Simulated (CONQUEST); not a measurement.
Band structure of HgTe (F-43m, 8 atoms in the cell; from Materials Project mp-2730).

```yaml
crystal:
  lattice:
    - [6.57997, 0.00000, 0.00000]
    - [0.00000, 6.57997, 0.00000]
    - [0.00000, 0.00000, 6.57997]
  atoms:
    - { symbol: Hg, position: [0.00000, 0.00000, 0.00000] }
    - { symbol: Hg, position: [0.00000, 0.50000, 0.50000] }
    - { symbol: Hg, position: [0.50000, 0.00000, 0.50000] }
    - { symbol: Hg, position: [0.50000, 0.50000, 0.00000] }
    - { symbol: Te, position: [0.25000, 0.25000, 0.75000] }
    - { symbol: Te, position: [0.25000, 0.75000, 0.25000] }
    - { symbol: Te, position: [0.75000, 0.25000, 0.25000] }
    - { symbol: Te, position: [0.75000, 0.75000, 0.75000] }
```

Level of theory: PBE, numerical atomic orbitals double-zeta with polarisation (the shipped basis), PseudoDojo norm-conserving potentials made for PBE (CONQUEST 1.3).

Settings: basis = DZP; Diag.MPMeshX, Y, Z = 3 3 3; potentials = PseudoDojo norm-conserving PBE; Grid.GridCutoff = 140 Ha; DM.SolutionMethod = diagon; Diag.kT = 0.004998 Ha; Diag.GammaCentred = true; minE.SCTolerance = 1.0e-06; SC.MaxIters = 100; SC.LinearMixingFactor = 0.3; SC.KerkerPreCondition = true; SC.KerkerFactor = 0.3 1/bohr; AtomMove.TypeOfRun = static.

Spin-orbit coupling is left out, which matters for bands and gaps with elements this heavy. The program uses no crystal symmetry, so grid and mesh can part values that symmetry would make equal. The atom-centred basis is finite, which shifts total energies and pressures against plane waves. The structure comes from a collection of computed structures, made at another level of theory; the collection holds predicted forms beside known ones. No clean gap shows at this smearing width and mesh (spacing up to 0.32 Å⁻¹); the mesh is coarse for partly filled bands, so the values carry mesh errors. Semi-local functionals can close small gaps.

Points are given in units of this cell's reciprocal vectors. Levels in eV from the Fermi level, bands 69 to 74:
```json
[
 {"point": "Γ (0 0 0)", "69": "-2.17", "70": "-0.94", "71": "-0.15", "72": "-0.15", "73": "-0.15", "74": "1.82"},
 {"point": "X (0 0.5 0)", "69": "-1.31", "70": "-1.31", "71": "-1.31", "72": "-1.31", "73": "1.79", "74": "1.79"},
 {"point": "M (0.5 0.5 0)", "69": "-1.04", "70": "-1.04", "71": "-1.04", "72": "-1.04", "73": "2.00", "74": "2.00"},
 {"point": "R (0.5 0.5 0.5)", "69": "-1.02", "70": "-1.02", "71": "-1.02", "72": "-1.02", "73": "0.70", "74": "0.70"}
]
```

1 band crosses the Fermi level along this path, so the cell has no gap at this level.

The Fermi level comes from the SCF mesh, which can miss band crossings, so its place against them is uncertain.

Higher empty bands are left out: an atom-centred basis made for the valence describes them poorly.

The labels belong to the zone of the cell as typed, which is larger than the primitive one, so the bands are folded: a gap that looks direct here can be indirect in the primitive zone.
